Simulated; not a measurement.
Values for one crystal, relaxed and computed with PBEsol in a plane-wave PAW code; other levels are named.

Volume per atom: 13.83 Å³
Electronic character: metallic (no gap)
Bulk modulus (Birch–Murnaghan fit): 303 GPa
Pressure derivative B′: 4.9
Density of states at the Fermi level: 1.3 states/eV per atom (mean over ±0.08 eV)

Task: Which compound is it?
(A) Ru, body-centred tetragonal
(B) Ti, bcc (W type)
(C) Ga, body-centred tetragonal
(D) Al, hcp (Mg type)

Result: A, Ru, body-centred tetragonal

Space group I4/mmm (body-centred tetragonal). The start of the workflow was typed in or built on a structure type; neither database checked (COD, Materials Project) lists it. It is not the phase usual at ambient conditions (space group No. 194). The PBEsol relaxation kept the symmetry of its start; its stability against distortions is not shown here. Spin order of the final state: ferromagnetic, chosen from 4 collinear starts compared on coarse meshes (ties went to the first, and starts can fall back to one state), not a proven ground state. Spin–orbit coupling is left out wherever it is not named.

Potentials: the earlier of the program's two PAW sets. The files were generated under PBE; for other functionals the program regenerates the frozen cores, and for LDA and PBEsol the local potential too.
